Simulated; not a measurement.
# Relaxing CaZn

Level of theory: DFT PBE, scalar-relativistic, plane waves, PAW. Settings: 420 eV cutoff, 12×12×12 k-mesh, Gaussian smearing of 0.10 eV, no spin polarisation.

What was changed: uniaxial strain along c, with a, b and atoms relaxed: +6.0 %.

Input:

```yaml
crystal:
  lattice:
    - [3.6273689712, 0.0, 0.0]
    - [0.0, 3.6273689712, 0.0]
    - [0.0, 0.0, 3.9035645781]
  atoms:
    - { symbol: Ca, position: [0.0, 0.0, 0.0] }
    - { symbol: Zn, position: [0.5, 0.5, 0.5] }
basis:
  ecutwfc: 420
kpoints:
  mp_grid: { grid: [12, 12, 12] }
hamiltonian:
  xc: pbe
scf:
  occupations: { method: gaussian, width: 0.1 }
output:
  forces: true
  stress: true
  eigenvalues: true
relax:
  adjacent_minimum: "off"
  f_tol: 0.008
  max_steps: 40
  cell: { stress_tol: 0.05, fix: [c, angles] }
```

F is the free energy. Steps run on the plane waves of an earlier cell, but the last one, and at times one on the way, on a freshly chosen basis, so a repeated geometry can differ a little in energy. The held parts of the cell keep their stress, so P needn't end at zero.

Steps:

| step | F − F(1) (eV) | largest force component (eV/Å) | V (Å³/atom) | P (GPa) |
| --- | --- | --- | --- | --- |
| 1 | 0.0000 | 0.000 | 25.681 | -0.87 |
| 2 | -0.0006 | 0.000 | 25.517 | -0.67 |
| 3 | -0.0007 | 0.000 | 25.415 | -0.55 |
| 4 | -0.0006 | 0.000 | 25.415 | -0.55 |

Relaxed structure:

```yaml
crystal:
  lattice:
    - [3.60855, 0.00000, 0.00000]
    - [0.00000, 3.60855, 0.00000]
    - [0.00000, 0.00000, 3.90356]
  atoms:
    - { symbol: Ca, position: [0.00000, 0.00000, 0.00000] }
    - { symbol: Zn, position: [0.50000, 0.50000, 0.50000] }
```

The structure is tetragonal, space group P4/mmm (No. 123). The conventional cell has a = 3.609 Å, b = 3.609 Å, c = 3.904 Å, α = 90.00°, β = 90.00°, γ = 90.00°. Ca (site symmetry 4/mmm) has 8 Zn at 3.21 Å and 4 Ca at 3.61 Å as nearest neighbours. Zn (site symmetry 4/mmm) has 8 Ca at 3.21 Å and 4 Zn at 3.61 Å as nearest neighbours.

The run converged. The run took of the order of 40 core-seconds.